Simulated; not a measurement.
## MgZrO3: rattling a relaxed structure

The cell was found from a structure generator's guess, not taken from experiment.

Level of theory: DFT PBE, scalar-relativistic, plane waves, PAW. Settings: cutoff 420 eV, Γ-centred mesh 10×10×10 on the computed 5-atom cell, Gaussian smearing of 0.02 eV; no spin polarisation.

The cell below (5 atoms, space group Pm-3m (No. 221)) is relaxed within its symmetry.

```
Mg Zr O
1.0
     3.73417    0.00000    0.00000
     0.00000    3.73417    0.00000
     0.00000    0.00000    3.73417
Mg Zr O
1 1 3
Direct
  0.00000 0.00000 0.00000
  0.50000 0.50000 0.50000
  0.00000 0.00000 0.50000
  0.50000 0.00000 0.00000
  0.00000 0.50000 0.00000
```

For the test a repeat of it with 10 atoms (edges 3.73, 3.73, 7.47 Å) was strained at random (σ = 1.5 % a component), the atoms were moved at random (σ = 0.05 Å), and all was relaxed again on a coarse 4×4×2 mesh (in the run’s order of axes) with 0.10 eV smearing, with no symmetry imposed.

Problem. Is the structure stable against such a distortion?

Solution. It doesn't return. The energy falls by 897 meV/atom on that mesh, the volume changes by 12.5 %, and the end has space group Ama2 (No. 40) at a loose tolerance. Relaxed again on a 4×6×6 mesh with 0.02 eV smearing, the new structure lies 894 meV/atom below the first (mesh in the axes of the run's cell; the cell below is made exact in the group named). Space group Ama2 (No. 40), orthorhombic, a = 8.281 Å, b = 5.394 Å, c = 5.246 Å. Mg is surrounded by 2 O at 1.99 Å, 2 O at 2.11 Å, 2 O at 2.53 Å, 2 O at 3.15 Å and 8 Zr at 3.28–3.49 Å; Zr is surrounded by 4 O at 2.01–2.09 Å, 2 O at 2.34 Å, 8 Mg at 3.28–3.49 Å and 2 O at 3.37 Å; O on a site of symmetry m has 2 Mg at 1.99 Å and 2 Zr at 2.34 Å; O on a site of symmetry 1 has 2 Zr at 2.01–2.09 Å, 1 Mg at 2.11 Å and 1 Mg at 2.53 Å.

```
Mg Zr O
1.0
     8.28053    0.00000    0.00000
     0.00000    2.69694    2.62298
     0.00000   -2.69694    2.62298
Mg Zr O
2 2 6
Direct
  0.75000 0.96179 0.00137
  0.25000 0.00137 0.96179
  0.00000 0.49791 0.49791
  0.50000 0.49791 0.49791
  0.75000 0.79014 0.49722
  0.08646 0.98344 0.39239
  0.91354 0.39239 0.98344
  0.41354 0.98344 0.39239
  0.58646 0.39239 0.98344
  0.25000 0.49722 0.79014
```

Wall time of the runs, where recorded: PBE single point (10 atoms), 1.4 s; PBE cell relaxation (3 runs, 5 to 10 atoms), 4.4 s to 1.7 min each. They ran on one thread of AMD EPYC 9R45 (Zen 5). Launch command: `dft run input.yaml --threads 1 --pin off --max-ram 2560MiB --backend cpu --events-out ev --progress --plain --runs-dir out`. This isn't a like-for-like benchmark. The hosts were shared, so the times are rough. The program was a development build.
